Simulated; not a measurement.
A distorted cell of ZrSiS (space group P4/nmm):

```
CELL_PARAMETERS angstrom
      3.49800     0.00000     0.00000
      0.00000     3.49800     0.00000
      0.00000     0.00000     7.97281
ATOMIC_POSITIONS crystal
  Zr 0.00000 0.51468 0.72860
  Zr 0.50000 0.01468 0.27140
  Si 0.00000 0.99149 0.00000
  Si 0.50000 0.49149 0.00000
  S  0.50000 0.96569 0.62028
  S  0.00000 0.46569 0.37972
```

Level of theory: LDA (plane waves to 420 eV, PAW, scalar-relativistic). k mesh 13×13×6 (Γ-centred), Fermi-Dirac smearing 0.05 eV. Stress and pressure are positive under compression. With partly filled bands, energies and forces of such displacements shift with the k mesh and the smearing. ZrSiS is run without spin polarisation. ZrSiS was relaxed with its symmetry unable to fall.

**Question.** Predict the force on every atom, in eV/Å.

**Answer.** 
```
atom     Fx      Fy      Fz
----  -----  ------  ------
Zr1   0.000  -1.543   0.108
Zr2   0.000  -1.543  -0.108
Si3   0.000   0.267   0.008
Si4   0.000   0.267  -0.008
S5    0.000   1.275  -0.129
S6    0.000   1.275   0.129
```

**Question.** Give the stress tensor in GPa and the pressure.

**Answer.** 
```
    2.0      0.0      0.0
    0.0      1.3      0.0
    0.0      0.0      0.8
```
The pressure, a third of the trace, is 1.4 GPa.

(For displaced atoms, the force is minus the slope of the energy, and its curvature is a force constant, which sets phonon frequencies.)
